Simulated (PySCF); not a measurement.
A molecule has these computed properties:

| Property | Result |
|---|---|
| highest occupied level (B3LYP/def2-TZVPD, PySCF; gas phase, geometry PBE0-D3(BJ)/def2-TZVP) | -15.52 eV |
| orbital gap (M06-2X/def2-TZVPD, PySCF; gas phase, geometry r2SCAN-D4/def2-TZVP) | 9.11 eV |
| orbital gap (B3LYP/def2-TZVPD, PySCF; gas phase, geometry PBE0-D3(BJ)/def2-TZVP) | 6.26 eV |
| mean static polarisability (M06-2X/def2-TZVPD, PySCF; gas phase, geometry r2SCAN-D4/def2-TZVP) | 44.4 bohr³ |
| mean static polarisability (PBE/def2-TZVPD, PySCF; gas phase, geometry r2SCAN-D4/def2-TZVP) | 47.1 bohr³ |
| highest occupied level (PBE/def2-TZVPD, PySCF; gas phase, geometry r2SCAN-D4/def2-TZVP) | -14.43 eV |
| highest occupied level (M06-2X/def2-TZVPD, PySCF; gas phase, geometry r2SCAN-D4/def2-TZVP) | -17.14 eV |
| mean static polarisability (B3LYP/def2-TZVPD, PySCF; gas phase, geometry PBE0-D3(BJ)/def2-TZVP) | 46.2 bohr³ |
| orbital gap (PBE/def2-TZVPD, PySCF; gas phase, geometry r2SCAN-D4/def2-TZVP) | 4.55 eV |

To which candidate do these values belong?
(A) Cl2Mg (SMILES [Cl][Mg][Cl])
(B) HClSn (SMILES [Cl][SnH])
(C) Cl2Ga+ (SMILES [Cl][Ga+][Cl])
(D) C2HCl2+ (SMILES Cl[C+]=CCl)

C, Cl2Ga+ (SMILES [Cl][Ga+][Cl]). The others differ: HClSn (SMILES [Cl][SnH]) has highest occupied level -6.90 eV (B3LYP/def2-TZVPD, PySCF; gas phase, geometry r2SCAN-D4/def2-TZVP) and orbital gap 3.56 eV (B3LYP/def2-TZVPD, PySCF; gas phase, geometry r2SCAN-D4/def2-TZVP); C2HCl2+ (SMILES Cl[C+]=CCl), computed as a closed-shell singlet, has orbital gap 1.32 eV (PBE/def2-TZVPD, PySCF; gas phase, geometry PBE0-D3(BJ)/def2-SVP) and orbital gap 3.12 eV (B3LYP/def2-TZVPD, PySCF; gas phase, geometry PBE0-D3(BJ)/def2-SVP); Cl2Mg (SMILES [Cl][Mg][Cl]) has highest occupied level -7.66 eV (PBE/def2-TZVPD, PySCF; gas phase, geometry ωB97X-D3(BJ)/def2-TZVP) and highest occupied level -10.37 eV (M06-2X/def2-TZVPD, PySCF; gas phase, geometry ωB97X-D3(BJ)/def2-TZVP).
